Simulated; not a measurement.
Sb2Te3 in space group R-3m (No. 166; Sb on 6c, Te on 6c, Te on 3a) under volume change, r²SCAN+D4 in a plane-wave PAW code, shape and atoms relaxed at each volume.

| V (Å³/atom) | E − E(relaxed) (meV/atom) | P (GPa) | gap on the k-mesh (eV) |
|---|---|---|---|
| 30.085 | 31.3 | 3.91 | 0.00 |
| 31.077 | ___ | ___ | ___ |
| 32.069 | 2.8 | 0.96 | 0.22 |
| 33.061 | 0.0 | 0.00 | 0.34 |
| 34.053 | ___ | ___ | ___ |
| 35.044 | 7.4 | -1.00 | 0.61 |
| 36.036 | 14.1 | -1.13 | 0.74 |

Fill in the missing entries.


- 34.053, E − E(relaxed) (meV/atom): 2.2
- 34.053, P (GPa): -0.65
- 34.053, gap on the k-mesh (eV): 0.46
- 31.077, E − E(relaxed) (meV/atom): 12.5
- 31.077, P (GPa): 2.27
- 31.077, gap on the k-mesh (eV): 0.05

What does a third-order Birch–Murnaghan fit give for V₀, B₀ and B′?

V₀ = 33.09 Å³/atom, B₀ = 24.6 GPa, B′ = 12.1.

The r²SCAN+D4 relaxation kept the symmetry of its start. Scalar-relativistic: spin–orbit coupling is off unless named, which matters more the heavier the elements.

Potentials: the later of the program's two PAW sets.
